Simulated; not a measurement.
Here is the system:

Relaxed TiPbO3 (tetragonal-perovskite type, space group P4mm):

```
TiPbO3
1.0
    3.84192     0.00000     0.00000
    0.00000     3.84192     0.00000
    0.00000     0.00000     4.48707
Ti Pb O
1 1 3
Cartesian
  1.92096   1.92096   2.13163
  0.00000   0.00000   0.10595
  1.92096   1.92096   3.87285
  1.92096   0.00000   1.66967
  0.00000   1.92096   1.66967
```

In this cell atom 3 (O, nearest neighbour Ti at 1.741 Å; its periodic images, 3.8 Å or more away, move with it) is moved by s along Cartesian [110], unit vector (0.707, 0.707, 0.000); all other atoms and the cell stay fixed.

Calculation: r2SCAN (plane waves to 500 eV, PAW, scalar-relativistic). k mesh 7×7×6 (Γ-centred), Fermi-Dirac smearing 0.05 eV. E stands for the smeared free energy. Spin-orbit coupling is left out, though Pb is heavy. TiPbO3 is run without spin polarisation. TiPbO3 was relaxed with its symmetry unable to fall. The zero of ΔE is the undisplaced structure.

The scan covers s from -0.170 to 0.170 Å in 11 points.

Q: Is the energy the same for equal positive and negative displacements?

A: Even: the same for both signs. With its periodic images moving along, the atom's site symmetry in this cell is 4mm.

Q: What is the force constant k = d²E/ds² of this move at s = 0?

A: 3.54 eV/Å².

(For displaced atoms, the force is minus the slope of the energy, and its curvature is a force constant, which sets phonon frequencies.)
